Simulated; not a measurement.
KTl₂CrF₆ in space group Fm-3m (No. 225; K on 4b, Cr on 4a, Tl on 8c, F on 24e) at seven volumes, DFT-r²SCAN with PAW potentials, atoms relaxed at each in a fixed cubic cell. One row is withheld.

| V (Å³/atom) | P (GPa) | gap on the k-mesh (eV) |
|---|---|---|
| 15.501 | 5.73 | 2.90 |
| 16.012 | 3.43 | 2.87 |
| 16.523 | 1.54 | 2.84 |
| 17.034 | 0.00 | 2.81 |
| 17.546 | -1.27 | 2.78 |
| 18.057 | -2.31 | 2.74 |
| 18.568 | ? | ? |

Task: Fit the shown pressures and predict the withheld one.

Result: P = (3/2)B₀(x^(7/2) − x^(5/2))[1 + (3/4)(B′ − 4)(x − 1)] with x = (V₀/V)^(2/3). Least squares on the six rows gives V₀ = 17.033 Å³/atom, B₀ = 46.6 GPa, B′ = 5.64. At V = 18.568, x = 0.9441 and P = -3.15 GPa. The run itself gave -3.14 GPa.

Task: Do the same for the gap.

Result: A parabola in y = ln(V/V₀) gives E_g = 2.81 + (-1.1)y + (-1)y² eV; at y = 0.0863 that is 2.71 eV. The run gave 2.69 eV.

The first step of the workflow began from a Materials Project structure, measured or hypothetical; the Crystallography Open Database copy checked does not list it. Whether it is the stable phase at ambient conditions was not checked. The cell was relaxed with r²SCAN under the symmetry of its start; whether a distortion lowers the energy is not shown. Magnetic state: ferromagnetic, chosen from 3 collinear starts compared on coarse meshes (ties went to the first, and starts can fall back to one state), not a proven ground state. Other orbital occupations within this spin state were not tried. No Hubbard U is applied. Spin–orbit coupling is left out wherever it is not named.

Potentials: the later of the program's two PAW sets.
